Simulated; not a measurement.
A starting guess for W2N:

```xyz
6
Lattice="4.1411 0.0000 0.0000 0.0000 4.1411 0.0000 0.0000 0.0000 6.3186" Properties=species:S:1:pos:R:3 pbc="T T T"
W      0.0000     0.0000     0.0000
W      2.0705     2.0705     0.0000
W      2.0705     0.0000     1.7060
W      0.0000     2.0705     4.6126
N      2.0705     0.0000     4.4230
N      0.0000     2.0705     1.8956
```

**Question.** What pressure and largest force component does DFT-PBE with PAW potentials find here?

**Answer.** -25.3 GPa and 0.24 eV/Å.

**Question.** Cell and atoms are relaxed under the start's symmetry. What changes?

**Answer.** The volume shrinks by 31.2 % and the energy changes by -1795 meV/atom; space group P4/mmm (from P4/nmm). Structure at the end of this first relaxation, on a coarse k-mesh:
```xyz
6
Lattice="4.2133 0.0000 0.0000 0.0000 4.2133 0.0000 0.0000 0.0000 4.2001" Properties=species:S:1:pos:R:3 pbc="T T T"
W      0.0000     0.0000     0.0000
W      2.1066     2.1066     0.0000
W      2.1066     0.0000     2.1000
W      0.0000     2.1066     2.1001
N      2.1066     0.0000     4.2001
N      0.0000     2.1066     0.0000
```

A made-up cell: these elements were put on the sites of a structure type; neither database checked (COD, Materials Project) lists it. Whether it is the stable phase at ambient conditions was not checked. Symmetry was held in the PBE relaxation; its stability against distortions is not shown here. The run is not spin-polarised. Spin–orbit coupling is left out wherever it is not named.

Potentials: the earlier of the program's two PAW sets.
